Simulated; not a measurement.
## Y3Re: balancing the decomposition

Theory: DFT PBE, scalar-relativistic, plane waves, PAW. Settings: cutoff 420 eV, Γ-centred meshes spaced at most about 0.3 Å⁻¹, and about 0.25 Å⁻¹ or finer for metals (2π included), Gaussian smearing. Spin is collinear in cells that carry moments; the others ran without spin or lost their moments.

Formation energies are uncorrected and refer to the elements' standard structures at the same level.

These are static total energies at zero pressure. Spin–orbit coupling, which can matter for Re, is left out. Another magnetic order may lie lower.

A trial structure of Y3Re (reached from: ordered superstructure of fcc; relaxed: space group Pm-3m (No. 221), a = 4.632 Å) has a formation energy of 0.389 eV/atom. At its composition the lowest mixture among the elements and 1 reference phase computed alike (others may be missing) consists of these:

```json
{"phase": "Y (solid)", "source": "element", "ΔE_f (eV/atom)": "0.000"}
{"phase": "YRe2 (P6_3/mmc)", "source": "Materials Project", "ΔE_f (eV/atom)": "-0.206"}
```

Task: Write the balanced decomposition and find its energy per atom, per formula unit and per mole of formula units.

Result: Balancing Y and Re gives 2 Y3Re → 5 Y + YRe2. The left side holds 8 atoms, and the products take 5/8 (Y) and 3/8 (YRe2) of them. The mixture therefore lies at 5/8 × (0.000) + 3/8 × (-0.206) = -0.077 eV/atom. The reaction energy is -0.077 − (0.389) = -0.466 eV/atom. Times 4 atoms that is -1.864 eV per Y3Re, and times 96.485 it is -180 kJ per mole of Y3Re. Decomposition is downhill, so the trial structure is unstable against this mixture.
